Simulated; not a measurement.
GdSe:
```
CELL_PARAMETERS angstrom
      0.00000     2.91054     2.91054
      2.91054     0.00000     2.91054
      2.91054     2.91054     0.00000
ATOMIC_POSITIONS crystal
  Gd 0.00000 0.00000 0.00000
  Se 0.50000 0.50000 0.50000
```
Starting moments (μB, in the order of the atoms Gd Se): 7.1 0.0.

A property workflow with r²SCAN (plane waves, PAW), all on one shared machine, so costs are rough. They are CPU times relative to one bare SCF run on the 12×12×12 mesh, and they depend on the mesh and on how many SCF runs a step takes.

```json
[
 {"step": "first relaxation (coarse mesh)", "k-mesh, cutoff": "7×7×7, 500 eV", "relative cost": "(withheld)"},
 {"step": "final relaxation", "k-mesh, cutoff": "12×12×12, 500 eV", "relative cost": "3"},
 {"step": "SCF, bands and DOS", "k-mesh, cutoff": "12×12×12, 500 eV", "relative cost": "2"},
 {"step": "Bader charges", "k-mesh, cutoff": "12×12×12, 500 eV", "relative cost": "(withheld)"},
 {"step": "six volumes for the equation of state", "k-mesh, cutoff": "12×12×12, 500 eV", "relative cost": "6"}
]
```

Question: Estimate the withheld costs.

Answer: 
- first relaxation (coarse mesh), relative cost: 1
- Bader charges, relative cost: 0.8

Space group Fm-3m (rock salt). The workflow started from an entry of the Crystallography Open Database (COD). Its standing as an ambient phase is unchecked. Symmetry was held in the r²SCAN relaxation; whether a distortion lowers the energy is not shown. The cell given is the relaxed one. The first relaxation started from a slightly smaller cell with 7.0 μB on Gd, the later runs from about the moments given; the last run of the workflow is ferromagnetic, the only order run, not a proven ground state. The cell computed holds one magnetic atom, so no antiferromagnetic order was within reach. Caveat: open 4f shells can settle in a state that is not the lowest. No Hubbard U is applied. Spin–orbit coupling is left out wherever it is not named.

Potentials: the later of the program's two PAW sets.
